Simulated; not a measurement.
Simulated powder pattern, Fe Kα, λ = 1.93735 Å (kinematic, ideal powder, no thermal factors, no anomalous dispersion; the 30 strongest lines at most, above 1 %, up to 2θ = 90°):

```tsv
2θ (°)	d (Å)	I/Imax (%)
38.75	2.920	100
44.53	2.557	8.2
45.30	2.516	13
55.63	2.076	1.1
65.40	1.793	36
65.99	1.779	19
78.13	1.537	14
79.23	1.519	27
83.12	1.460	7.0
```

The pattern belongs to a structure relaxed with DFT-LDA with PAW potentials.

**Question.** Which compound is it?
A) ZrO2, P4_2/nmc (Zr on 2a, O on 4d)
B) La2O3, La2O3 or Ni2Al3 type
C) ZnO, wurtzite
D) BaTiO3, R3m (Ba on 3a, Ti on 3a, O on 9b)

**Answer.** A, ZrO2, P4_2/nmc (Zr on 2a, O on 4d)

**Question.** Give the lattice parameters.

**Answer.** a = 3.558 Å, c = 5.113 Å.

This is a known high-temperature phase of the composition, computed here at zero pressure and temperature. The cell was relaxed with LDA under the symmetry of its start; its stability against distortions is not shown here. No spin polarisation was allowed.

Potentials: the earlier of the program's two PAW sets. The files were generated under PBE; for other functionals the program regenerates the frozen cores, and for LDA and PBEsol the local potential too.
